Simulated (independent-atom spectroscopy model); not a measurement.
Simulated survey. Each area is atoms × Dirac-Hartree-Slater cross section × dipole angular factor (unpolarised light) × TPP-2M mean free path, with flat transmission and tabulated elemental binding energies, so there are no chemical shifts. The TPP-2M gap parameter is 2.1 eV. At this photon energy non-dipole terms are ignored and TPP-2M is extrapolated. Listed are full shells bound by more than 14 eV, with kinetic energy above 150 eV and area above 1 % of the strongest (a doublet is listed only if both partners pass the cuts on binding and kinetic energy, and then whole if its stronger partner passes 1 %); Auger lines and the 2s levels of N, O and F are left out, and shallow levels are bands in real solids. Conditions: photon energy 9251.7 eV, 45° between source and analyser; density 2.52 g/cm³.

Q: Every element of the compound shows at least one peak. Which elements are present, and in what ratio?

```
binding energy (eV)  relative intensity
               18.0                 2.9
              188.0               100.0
              284.2                56.6
```

In this model the signal per atom, relative to the largest, is 1.00 for the peak at 284.2, 0.442 for the peak at 188.0.

A: B₄C. Assignments: 18.0 C 2s, 188.0 B 1s, 284.2 C 1s. Intensity over signal per atom gives C 56.6/1.00 ≈ 57, B 100.0/0.442 ≈ 230, in the ratio 1 : 4.
